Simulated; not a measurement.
Values for one crystal, relaxed and computed with plane-wave PAW PBEsol; other levels are named.

- Volume per atom: 108.63 Å³
- Electronic character: metallic (no gap)
- Bulk modulus (Birch–Murnaghan fit): 2.0 GPa
- Young's modulus: 2.0 GPa
- Mechanical stability: stable (all eigenvalues of C positive)
- Hill bulk and shear moduli: 2.0 and 0.7 GPa
- Dynamical stability on the path: stable (no imaginary branch)

Problem. Pick the material that matches.
(A) Cs, bcc (W type)
(B) Mo, bcc (W type)
(C) Sr, bcc (W type)
(D) Ta, bcc (W type)

Solution. A, Cs, bcc (W type)

Space group Im-3m (bcc (W type)). The PBEsol relaxation kept the symmetry of its start. As this level gives no gap, shear constants depend on the k-mesh and smearing (Fermi–Dirac, 0.1 eV here). Scalar-relativistic: spin–orbit coupling is off unless named, which matters more the heavier the elements.

Potentials: the earlier of the program's two PAW sets. The files were generated under PBE; for other functionals the program regenerates the frozen cores, and for LDA and PBEsol the local potential too.
